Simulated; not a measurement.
Ta₄N₅, in the lowest among the structures calculated here: I4/m (No. 87), tI18; a = 6.824 Å, b = 6.824 Å, c = 4.257 Å, α = 90.00°, β = 90.00°, γ = 90.00°; Ta 8h (0.395, 0.216, 0.000); N 2b (0.000, 0.000, 0.500); N 8h (0.092, 0.306, 0.000). These are PBEsol (plane waves to 420 eV, PAW, scalar-relativistic) values and carry that method's errors. Element references, the lowest calculated here: Ta (Im-3m), N (Pa-3); gases are represented by their molecular solids.

Q: Give the formation energy of this I4/m form of Ta4N5 from the elements at the level PBEsol.

A: -1.25 eV/atom.

Static energies, no anion corrections, no zero-point energy. Values are rounded to 0.01 eV/atom. Spin-orbit coupling is missing from these energies, which matters for elements this heavy. The compounds carry no spin polarisation. The relaxed primitive cell holds an odd number of electrons. A magnetic state may lie lower.
